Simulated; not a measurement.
RbCl:
```xyz
2
Lattice="0.0000 3.1891 3.1891 3.1891 0.0000 3.1891 3.1891 3.1891 0.0000" Properties=species:S:1:pos:R:3 pbc="T T T"
Rb     0.0000     0.0000     0.0000
Cl     3.1891     3.1891     3.1891
```

Cartesian axes are those of the cell as given.

### Question
Give the high-frequency dielectric tensor and the Born effective charge tensors of the independent atoms from DFPT, DFT-LDA with PAW potentials.

### Answer

ε∞:
```
2.52  0.00  0.00
0.00  2.52  0.00
0.00  0.00  2.52
```
Z* of atom 1 (Rb), rows: field, columns: displacement, in e:
```
1.16  0.00  0.00
0.00  1.16  0.00
0.00  0.00  1.16
```
Z* of atom 2 (Cl), rows: field, columns: displacement, in e:
```
-1.16   0.00   0.00
 0.00  -1.16   0.00
 0.00   0.00  -1.16
```

Space group Fm-3m (rock salt). Symmetry was held in the LDA relaxation; phonons on a q-mesh show no instability. Spin–orbit coupling is left out wherever it is not named.

Potentials: the later of the program's two PAW sets.
